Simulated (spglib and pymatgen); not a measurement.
Simulated powder pattern, Fe Kα, λ = 1.93735 Å (kinematic, ideal powder, no thermal factors, no anomalous dispersion; the 14 strongest lines at most, above 1 %, up to 2θ = 90°):

```json
[
 {"2θ (°)": "30.34", "I/Imax (%)": "53"},
 {"2θ (°)": "35.18", "I/Imax (%)": "1.2"},
 {"2θ (°)": "50.60", "I/Imax (%)": "100"},
 {"2θ (°)": "60.15", "I/Imax (%)": "26"},
 {"2θ (°)": "74.36", "I/Imax (%)": "17"},
 {"2θ (°)": "82.38", "I/Imax (%)": "11"}
]
```

Q: Pick the candidate that matches the pattern.
(A) InSb, F-43m (No. 216), a = b = c = 6.6332 Å, α = β = γ = 90.00°
(B) GePt, Pnma (No. 62), a = 5.7560 Å, b = 3.7300 Å, c = 6.1116 Å, α = β = γ = 90.00°
(C) In2Pt, Fm-3m (No. 225), a = b = c = 6.4113 Å, α = β = γ = 90.00°
(D) PtSe2, P-3m1 (No. 164), a = b = 3.7173 Å, c = 5.8201 Å, α = β = 90.00°, γ = 120.00°

A: C, In2Pt, Fm-3m (No. 225), a = b = c = 6.4113 Å, α = β = γ = 90.00°

Other candidates: PtSe2, DFT-relaxed, Materials Project mp-1115; GePt, DFT-relaxed, Materials Project mp-542640; InSb, DFT-relaxed, Materials Project mp-20012.

Structure: Materials Project mp-22682, relaxed with DFT. (spglib and pymatgen; tolerance 0.01 Å.)
